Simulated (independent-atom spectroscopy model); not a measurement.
## Electron backscattering and penetration of BaDyFe₂O₅

Material: BaDyFe₂O₅, density 6.683 g/cm³ (from a DFT-relaxed cell). Monte Carlo simulation with 6000 electron tracks, free-atom Dirac elastic cross sections and the Joy-Luo stopping power; no straggling, secondaries or channelling.

Beam tilt 60° from the normal.

| beam (keV) | backscatter coefficient | mean exit energy / beam energy | depth holding 99 % of tracks (nm) | median deposition depth (nm) | radius holding 90 % of exits (nm) |
| --- | --- | --- | --- | --- | --- |
| 3 | 0.49 | 0.74 | 65 | 15 | 41 |
| 5 | 0.50 | 0.76 | 140 | 34 | 87 |
| 30 | 0.54 | 0.80 | 2500 | 660 | 1500 |

Run: 0.69 s of CPU time on 1 thread of Intel(R) Xeon(R) Processor @ 2.60GHz (shared host), peak memory 0.87 GiB.
